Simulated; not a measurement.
Here is the system:

ZnSe (zinc blende, F-43m), a = b = c = 5.5676 Å, α = β = γ = 90.00°; the cell used has 2 atoms.

This is the LDA-relaxed structure.

Question: All from the unnamed program at the LDA level (PAW), unless another level is named. Give the electronic dielectric constant ε∞ (DFPT).

Answer: 7.52.

Question: What about the largest static χ(2) component?

Answer: 60 pm/V.

Question: What about the static dielectric constant ε0 (ions relaxed, cell fixed)?

Answer: 10.1.

Question: And the Born charges (a third of the trace)?

Answer: Se -1.97, Zn +1.97 e.

Symmetry was held in the LDA relaxation; phonons on a q-mesh show no instability. Spin–orbit coupling is left out wherever it is not named.

Potentials: the later of the program's two PAW sets.
